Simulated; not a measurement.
# Sc3Os: reading a single point

```
Os Sc
1.0
     5.31279    0.00000    0.00000
     0.00000    5.31279    0.00000
     0.00000    0.00000    5.31279
Os Sc
2 6
Direct
  0.00000 0.00000 0.00000
  0.50000 0.50000 0.50000
  0.25000 0.00000 0.50000
  0.50000 0.75000 0.00000
  0.75000 0.00000 0.50000
  0.50000 0.25000 0.00000
  0.00000 0.50000 0.75000
  0.00000 0.50000 0.25000
```

Method: PBE, no spin polarisation; PAW, plane waves to 420 eV, 7×7×7 Γ-centred mesh, fermi-dirac occupations (width 0.0219 eV), atoms fixed.

Contacts: Sc–Sc at 2.66 Å: least valence density 0.16 e/Å³ and ELF 0.05 there. Os–Sc at 2.97 Å: least valence density 0.23 e/Å³ and ELF 0.19 there. Both are smooth PAW fields, read partly inside the augmentation spheres.
Stress: The pressure is 4.9 GPa (compression positive), so with the atoms held at these fractions the cell would first expand.
Electronic structure: It is a metal, with about 16 states/eV a cell as the mean within 0.25 eV of the Fermi level, mostly Sc d (76 %).
Formation energy: 0.01 eV an atom against the elements' usual phases (free molecules for gases, crystals otherwise, with no correction for O₂ or N₂), too near zero to call. Relaxing would lower it.
Charges: Bader charges in e: Sc +1.03, Os -3.08. In the mean Sc gives up most and Os takes most.

Origin: a known structure type with other elements, at an estimated volume, so it need not be a known compound. Caveats: many states at the Fermi level without spin polarisation, so a magnetic state may lie lower.

The run behind this (8 atoms in its input) took 45 s of wall time on one thread (processor not recorded). The program was a development build.
